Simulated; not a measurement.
The relaxed structure here is a generated cell of Te: the first start was made by placing the elements on the sites of a structure type, and the end was not matched to a known phase here, so it may be hypothetical. Known forms of Te include space group No. 152.

One stationary structure of Te. Space group Pm-3m (No. 221), simple cubic type. All values below come from r2SCAN (plane waves to 500 eV, PAW, scalar-relativistic).

```xyz
1
Lattice="3.1865 0.0000 0.0000 0.0000 3.1865 0.0000 0.0000 0.0000 3.1865" Properties=species:S:1:pos:R:3 pbc="T T T"
Te     0.0000     0.0000     0.0000
```

```json
{
  "volume_per_atom": "32.35 Å³",
  "band_gap": "zero (metallic)",
  "Density of states at the Fermi level": "about 0.61 states/eV/atom (0.05 eV Fermi–Dirac broadening, 15×15×15 k-mesh)",
  "shortest_distances": "Te–Te 3.19 Å",
  "k-mesh": "15×15×15"
}
```

Band energies at high-symmetry points (eV from the Fermi level; labels of this space group; no spin-orbit coupling), from −5 eV up to 2.4 eV:

| point | energies |
|---|---|
| Γ | 1.23 1.23 1.23 |
| X | – |
| M | -4.76 -4.76 2.38 |
| R | -3.28 -3.28 -3.28 |

No spin polarisation in the result.

The run could not lose the symmetry of its start: the end is stationary, and may be a saddle point rather than a minimum.
